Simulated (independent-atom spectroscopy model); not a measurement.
**Angle-resolved photoemission from 14 nm Pt on MgO**

Calculated: angle-resolved photoelectron peak ratio of a uniform film on a substrate, with effective attenuation lengths from TPP-2M inelastic mean free paths (nominal band gaps) corrected for elastic scattering by the single-scattering albedo, Dirac-Hartree-Slater cross sections, magic-angle geometry in the dipole approximation. Angles are from the surface normal. Film Pt (19.93 g/cm³) on MgO (3.58 g/cm³), photon energy 9251.7 eV, peaks Pt 3p3/2 (film) and Mg 1s (substrate).

Attenuation lengths: 4.59 nm for the film peak in the film, 5.42 nm for the substrate peak in the film and 12.8 nm in the substrate.

The ratio is R = R∞·[1 − exp(−d/(L_f cos θ))]/exp(−d/(L_s cos θ)), with L_f and L_s the first two lengths and R∞ = 4.402 the ratio of the bulk signals, which holds the third.

```
emission angle (°)  film/substrate ratio
                 0                  55.6
                10                  57.9
                20                  66.2
                30                  84.4
                40                   126
                45                   168
                50                   243
```
